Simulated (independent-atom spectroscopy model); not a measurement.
Calculated thin-foil intensities (RBEB ionisation, xraylib yields and rates) for an ideal detector. Only a fixed set of main lines is modelled (Kα, Kβ; from Sc Lℓ, Lη, Lα, Lβ1-4,6,15, Lγ1-3; from Gd Mα and Mβ, which are rough), and Siegbahn partners within 80 eV are merged at their weighted mean. Lines under 0.5 % are left out. Conditions: 200 keV beam, spectrum up to 40 keV.

Q: Every element of the compound shows at least one peak. Which elements are present, and in what ratio?

```tsv
energy (keV)	relative intensity
0.348	6.1
0.353	3.0
0.396	6.7
0.400	3.4
0.468	1.8
1.740	53.7
1.836	1.5
1.979	100.0
2.052	38.7
4.089	63.9
4.460	8.2
8.041	3.0
9.167	62.7
9.650	0.63
10.510	4.0
10.525	0.74
10.708	23.5
10.868	4.8
10.919	11.4
12.513	4.5
12.841	1.0
12.924	1.3
```

In this model the signal per atom, relative to the largest, is 0.639 for the peak at 4.089, 0.537 for the peak at 1.740, 1.00 for the peak at 1.979.

A: ScSiIr. Assignments: 0.348 Sc Lℓ, 0.353 Sc Lη, 0.396 Sc Lα1,2, 0.400 Sc Lβ1, 0.468 Sc Lβ3,4, 1.740 Si Kα1,2, 1.836 Si Kβ1,3, 1.979 Ir Mα1,2, 2.052 Ir Mβ, 4.089 Sc Kα1,2, 4.460 Sc Kβ1,3, 8.041 Ir Lℓ, 9.167 Ir Lα1,2, 9.650 Ir Lη, 10.510 Ir Lβ4, 10.525 Ir Lβ6, 10.708 Ir Lβ1, 10.868 Ir Lβ3, 10.919 Ir Lβ2,15, 12.513 Ir Lγ1, 12.841 Ir Lγ2, 12.924 Ir Lγ3. Intensity over signal per atom gives Sc 63.9/0.639 ≈ 100, Si 53.7/0.537 ≈ 100, Ir 100.0/1.00 ≈ 100, in the ratio 1 : 1 : 1.
